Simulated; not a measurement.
Relaxed YN (rock salt):

```
YN
1.0
    0.00000     2.45292     2.45292
    2.45292     0.00000     2.45292
    2.45292     2.45292     0.00000
Y N
1 1
Direct
  0.00000   0.00000   0.00000
  0.50000   0.50000   0.50000
```

The atoms are displaced by Q × the pattern below (from a DFPT mode at Γ, largest move 1; Q in Å), at fixed cell. It is one choice among 3 degenerate patterns.

```csv
atom,x,y,z
Y1,0.000,0.000,-0.158
N2,0.000,0.000,1.000
```

Computed with PBE (plane waves to 420 eV, PAW, scalar-relativistic). k mesh 12×12×12 (Γ-centred), Fermi-Dirac smearing 0.05 eV. E stands for the smeared free energy. The relaxation of YN began in P3_121 and ended in this group. YN is run without spin polarisation. YN was relaxed with its symmetry unable to fall. The zero of ΔE is the undisplaced structure.

```tsv
Q (Å)	ΔE (meV/cell)
-0.2800	200.1
-0.2333	withheld
-0.1867	63.8
-0.1400	29.5
-0.0933	10.5
-0.0467	2.1
0.0000	0.0
0.0467	2.1
0.0933	10.5
0.1400	29.5
0.1867	63.8
0.2333	withheld
0.2800	200.1
```

Q: Fit an even polynomial form (powers 2, 4, 6) to the given rows and predict ΔE at Q = -0.2333.

A: Least squares on the 11 given rows: ΔE = (994.4)·Q² + (27380)·Q⁴ + (-95800)·Q⁶, in meV/cell with Q in Å; root-mean-square residual 0.15 meV/cell. At -0.2333 the fit gives 119.8 meV/cell; the calculation gives 118.7 meV/cell, so the interpolation is off by 1.1 (+0.9 %). The quadratic term alone would give 54.1 meV/cell.

(A displaced cell: forces are minus the slopes of the energy, force constants its curvatures, and phonons follow from these.)
